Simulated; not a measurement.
Crystals of one structure type (bcc (W type)), relaxed and computed with plane-wave PAW r²SCAN.

```csv
crystal,a (Å),"spin order, net moment (μB/atom)"
Li,3.476,not spin-polarised
Na,___,not spin-polarised
Fe,2.867,ferromagnetic; net 2.65
Nb,3.302,not spin-polarised
Cs,6.267,not spin-polarised
Ba,5.071,not spin-polarised
Ta,3.305,not spin-polarised
W,3.169,not spin-polarised
```

Question: Some entries are withheld; supply them.

Answer: 
- Na, a (Å): 4.224

Spin orders computed, not proven ground states: Fe, bcc (W type) ferromagnetic. All cells were relaxed under the symmetry of their starts (and spin orders); stability against distortions was not tested throughout. Named crystals with no word on spin ran without spin polarisation. Scalar-relativistic: spin–orbit coupling is off unless named, which matters more the heavier the elements.

Potentials: the earlier of the program's two PAW sets. The files were generated under PBE; for other functionals the program regenerates the frozen cores, and for LDA and PBEsol the local potential too.
